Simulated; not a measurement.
A geometry of NiSb away from equilibrium: step 6 of the relaxation of a generated cell, NiSb placed in the AFLOW prototype AB_tP4_129_c_c (B11, as in TiCu). The numbers are results of PBEsol (plane waves to 420 eV, PAW, scalar-relativistic), not measurements. Γ-centred k-mesh 10×10×5 on the run's cell (coarser than for final values), Fermi–Dirac smearing 0.05 eV. The plane waves were selected for a different cell earlier on the path.

```xyz
4
Lattice="3.3617 0.0000 0.0000 0.0000 3.3617 0.0000 0.0000 0.0000 6.3246" Properties=species:S:1:pos:R:3 pbc="T T T"
Ni     1.6809     0.0000     3.9026
Ni     0.0000     1.6809     2.4221
Sb     1.6809     0.0000     1.3615
Sb     0.0000     1.6809     4.9631
```
Spin-polarised start, with parallel moments on Ni.

Question: What forces act on the atoms (eV/Å)?

Answer: 
```tsv
atom	Fx	Fy	Fz
Ni1	0.00	0.00	-0.30
Ni2	0.00	0.00	0.30
Sb3	0.00	0.00	-0.11
Sb4	0.00	0.00	0.11
```

The path ends in P4/nmm (No. 129) (AFLOW prototype AB_tP4_129_c_c (B11, as in TiCu)). No spin polarisation in the result: the starting moments vanished. A magnetic state may lie lower. Without a van der Waals term the distances between weakly bound units are poorly fixed.

The run could not lose the symmetry of its start, so the end can be a saddle point.

The end of the path is a generated cell of NiSb: the first start was made by placing the elements on the sites of a structure type, and the end was not matched to a known phase here, so it may be hypothetical.
